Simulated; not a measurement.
One crystal and one scan (energy against volume) at two levels, PBE (plane waves to 420 eV, PAW, scalar-relativistic) and PBEsol (plane waves to 420 eV, PAW, scalar-relativistic), each from its own relaxed cell and on its own mesh.

The crystal is NbP (NbAs type, space group I4_1md); the cell is scaled evenly about its relaxed volume V₀.

E stands for the smeared free energy. NbP is run without spin polarisation. NbP was placed on the NbAs prototype, the structure in which the real compound crystallises. NbP was relaxed with its symmetry unable to fall. With the shape held, the modulus is that of even scaling; a crystal free to change shape is softer. Both scans cover V/V₀ from 0.940 to 1.060.

```
quantity                                                                     run 1  run 2
---------------------------------------------------------------------------  -----  -----
Lattice constant a (Å)                                                       3.320  3.347
Lattice constant c (Å)                                                       11.29  11.43
Relaxed volume (Å³/atom)                                                     15.56  16.00
Pressure at the smallest volume (GPa)                                         14.5   13.4
Energy cost of the largest compression (meV/atom)                               40     38
Bulk modulus at fixed cell shape B₀ (third-order Birch-Murnaghan fit) (GPa)  204.8  189.8
Pressure for 5 % compression (fit) (GPa)                                      11.7   10.9
```

Question: Which run is which level?

Answer: Run 2 is PBE, run 1 is PBEsol. PBE gives the higher value for: lattice constant a; lattice constant c; relaxed volume. PBE gives the lower value for: pressure at the smallest volume; bulk modulus at fixed cell shape B₀; pressure for 5 % compression. (PBE) At this level the bands of NbP touch or barely overlap. (PBEsol) At this level the bands of NbP touch or barely overlap. Neither level is exact: the differences show how much the result hangs on the functional.

(Under strain, the slope of the energy per volume gives the stress and its curvature an elastic modulus.)
